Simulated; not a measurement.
Rb2PdF6:
```
Rb2PdF6
1.0
    0.00000     4.11815     4.11815
    4.11815     0.00000     4.11815
    4.11815     4.11815     0.00000
Rb Pd F
2 1 6
Direct
  0.75000   0.75000   0.75000
  0.25000   0.25000   0.25000
  0.00000   0.00000   0.00000
  0.76961   0.76961   0.23039
  0.23039   0.23039   0.76961
  0.23039   0.76961   0.76961
  0.76961   0.23039   0.23039
  0.76961   0.23039   0.76961
  0.23039   0.76961   0.23039
```

Relaxed with LDA. Special points in fractions of this cell's reciprocal vectors: Γ (0.000, 0.000, 0.000); X (0.500, 0.000, 0.500); U (0.625, 0.250, 0.625); K (0.375, 0.375, 0.750); L (0.500, 0.500, 0.500); W (0.500, 0.250, 0.750).

### Question
List the band energies nearest the valence-band maximum at these points for DFT-LDA with PAW potentials.

### Answer
In eV from the valence-band maximum; about four levels below and three above (degenerate sets whole), none deeper than 8.9 eV; points with the same levels are listed once.

```
k                                below                above
-  -----------------------------------  -------------------
Γ  -1.40 -1.40 -1.40 -0.13 -0.13 -0.13       2.76 2.76 6.51
X                -1.42 -0.37 0.00 0.00       2.28 2.77 8.85
U              -1.48 -0.27 -0.07 -0.03       2.39 2.70 9.26
L              -1.54 -0.22 -0.08 -0.08       2.62 2.62 8.70
W         -1.56 -1.56 -0.18 -0.18 0.00  2.41 2.67 9.57 9.57
```

Space group Fm-3m. The workflow started from a Materials Project entry (that database holds measured and hypothetical structures alike); the Crystallography Open Database files this formula in space group No. 225, but the cells were not matched. Its standing as an ambient phase is unchecked. The LDA relaxation kept the symmetry of its start; phonons on a q-mesh show no instability. The run is not spin-polarised. Spin–orbit coupling is left out wherever it is not named.

Potentials: the later of the program's two PAW sets.
